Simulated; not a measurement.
Task: MoN (rock salt, Fm-3m) is relaxed with DFT-LDA with PAW potentials. What lattice parameters of the conventional cell result?

Result: a = 4.268 Å.

Task: Is it a metal or does it have a gap at this level?

Result: No gap at this level.

The workflow started from a Materials Project entry (that database holds measured and hypothetical structures alike); the Crystallography Open Database copy checked does not list it. COD files the formula under space group No. 186, so this cell is another polymorph or a model. Its standing as an ambient phase is unchecked. The LDA relaxation kept the symmetry of its start. At this level the phase is mechanically unstable. No spin polarisation was allowed. With an odd number of electrons in the cell and no spin polarisation, the count alone makes it a metal. Scalar-relativistic: spin–orbit coupling is off unless named, which matters more the heavier the elements.

Potentials: the earlier of the program's two PAW sets. The files were generated under PBE; for other functionals the program regenerates the frozen cores, and for LDA and PBEsol the local potential too.
